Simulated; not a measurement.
Computed with an electronic-structure code (plane waves, PAW, 420 eV cutoff): LDA, scalar-relativistic, no spin polarisation, 8×8×8 k-mesh, Gaussian smearing of 0.05 eV. The datasets are the program's generated set soft_2.

The calculation on XPdGe, where X is one element, gave:

```json
{
 "Space group": "P-6m2 (No. 187)",
 "Conventional cell": "a = 4.380 Å, b = 4.380 Å, c = 3.682 Å, α = 90.00°, β = 90.00°, γ = 120.00°",
 "Volume": "20.39 Å³/atom",
 "Band gap": "zero (metallic)",
 "Density of states at the Fermi level": "0.52 states/(eV·atom)",
 "f electrons (orthogonalised atomic orbitals)": "X 0.60",
 "Formation energy from the elements (0 K, uncorrected)": "-0.95 eV/atom",
 "Bulk modulus (Birch–Murnaghan)": "121 GPa",
 "Pressure derivative B0′": "2.9"
}
```

Sites: X on 1a, Pd on 1f, Ge on 1d.

Which element is X?
A. Ac
B. Pa
C. Ra
D. Th

D. X is Th, so the compound is ThPdGe.

The start was a prototype's sites filled with these elements, not a measured cell.

These numbers lack spin–orbit coupling.

Wall times with 3 atoms in the input, where recorded: LDA fixed-volume relaxation (4 runs), 14 to 18 s each; LDA single point, 16 s. They ran on 4 threads (processor not recorded). The times give a sense of scale, and aren't a controlled comparison. The program was a development build.
